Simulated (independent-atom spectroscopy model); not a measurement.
Simulated ion backscattering from a thin film (Rutherford cross sections with L'Ecuyer screening, mean atomic weights, no energy loss or resonances); ideal resolution, and atoms about as light as the ion give no peak. Conditions: 1.5 MeV ⁴He ions, scattering angle 160°.

Question: Every element of the compound shows at least one peak. Which elements are present, and in what ratio?

| energy (keV) | relative intensity |
| --- | --- |
| 1112 | 43.4 |
| 1232 | 100.0 |

In this model the signal per atom, relative to the largest, is 0.496 for the peak at 1112, 1.00 for the peak at 1232.

Answer: Cr₇Se₈. Assignments: 1112 Cr, 1232 Se. Intensity over signal per atom gives Cr 43.4/0.496 ≈ 88, Se 100.0/1.00 ≈ 100, in the ratio 7 : 8.
